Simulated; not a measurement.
Values for one crystal, relaxed and computed with PBEsol in a plane-wave PAW code; other levels are named.

| Quantity | Value |
|---|---|
| Volume per atom | 8.40 Å³ |
| Electronic character | metallic (no gap) |
| Elastic constants (relaxed ions, GPa) | C11 = 940, C12 = 161, C13 = 1.9, C33 = 68.2, C44 = 18.8 |
| Density of states at the Fermi level | 0.16 states/eV per atom (mean over ±0.08 eV) |
| Pressure derivative B′ | 4.7 |
| Mechanical stability | stable (all eigenvalues of C positive) |
| Zone-centre stability | no imaginary mode at Γ |

**Question.** Pick the material that matches.
A) InMo2C, P6_3/mmc (In on 2d, Mo on 4f, C on 2a)
B) AlCr2C, P6_3/mmc (Al on 2d, Cr on 4f, C on 2a)
C) LiC6, P6/mmm (Li on 1a, C on 6k)
D) TaC, CsCl type

**Answer.** C, LiC6, P6/mmm (Li on 1a, C on 6k)

The workflow started from a Materials Project entry (that database holds measured and hypothetical structures alike); the Crystallography Open Database copy checked does not list it. Whether it is the stable phase at ambient conditions was not checked. The PBEsol relaxation kept the symmetry of its start. As this level gives no gap, shear constants depend on the k-mesh and smearing (Fermi–Dirac, 0.1 eV here).

Potentials: the earlier of the program's two PAW sets. The files were generated under PBE; for other functionals the program regenerates the frozen cores, and for LDA and PBEsol the local potential too.
